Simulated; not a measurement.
TaC (rock salt), relaxed with PBE (plane waves, PAW): a = 4.475 Å, b = 4.475 Å, c = 4.475 Å, α = 90.00°, β = 90.00°, γ = 90.00°.

- ΔH_f (eV/atom) = -0.60
- B₀ by P(V) fit (GPa) = 324

Problem. The same phase is relaxed and computed with LDA in the same code. What are the cell and these values now?

Solution. a = 4.414 Å, b = 4.414 Å, c = 4.414 Å, α = 90.00°, β = 90.00°, γ = 90.00°.

- ΔH_f (eV/atom) = -0.69
- B₀ by P(V) fit (GPa) = 359

All cells were relaxed under the symmetry of their starts (and spin orders); stability against distortions was not tested throughout. Named crystals with no word on spin ran without spin polarisation. Scalar-relativistic: spin–orbit coupling is off unless named, which matters more the heavier the elements.

Potentials: the earlier of the program's two PAW sets. The files were generated under PBE; for other functionals the program regenerates the frozen cores, and for LDA and PBEsol the local potential too.

The program is a plane-wave DFT code.

Formation energies count from the lowest solids of the elements computed at the same level, not from gases.
